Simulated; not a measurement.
## Collinear states of Cr$_{3}$As

These are results of DFT PBE, scalar-relativistic, plane waves, PAW, not measurements.

```
Cr As
1.0
     0.00000    2.88728    2.88728
     2.88728    0.00000    2.88728
     2.88728    2.88728    0.00000
Cr As
3 1
Direct
  0.25000 0.25000 0.25000
  0.75000 0.75000 0.75000
  0.50000 0.50000 0.50000
  0.00000 0.00000 0.00000
```

```json
{
  "plane-wave cutoff": "420 eV",
  "Γ-centred k-mesh": "12×12×12",
  "occupation rule": "Gaussian smearing, 0.1 eV",
  "list of starting moments (μB, in atom order)": "3 3 0 0",
  "check for lower electronic states after the SCF": "off"
}
```

Each order was relaxed in cell and atoms. A propagation vector, in units of the reciprocal vectors, doubles the cell, which takes an equally dense mesh. Site moments are spin moments in atom-centred spheres that scale with the neighbour distance. The states are those that the runs reached from these starts; a lower one can exist.

Task: Starts tried: no spin; ferromagnetic; antiferromagnetic, doubled cell, propagation vector (0, 0, 1/2). Which state comes out lowest, and what are the moments?

Result: The lowest state is antiferromagnetic, reached from the start “antiferromagnetic, doubled cell, propagation vector (0, 0, 1/2)”, with site moments (μB) Cr +0.76 (×2), Cr -0.94, Cr -0.76 (×2), Cr +0.94.

```
                                                          start ends energy above lowest (meV/atom) site moments (μB) gap on mesh (eV) volume (Å³/atom)
                                                        no spin non-magnetic                            3.78                                    none over 0.05             metal             12.01
                                                  ferromagnetic ferromagnetic                            3.58                                     Cr +0.20 (×2) metal             12.01
antiferromagnetic, doubled cell, propagation vector (0, 0, 1/2) antiferromagnetic                            0.00  Cr +0.76 (×2), Cr -0.94, Cr -0.76 (×2), Cr +0.94             metal             12.17
```

Cost: 3 runs of about 10 core-minutes in all, on Arm Neoverse V2 (shared hosts).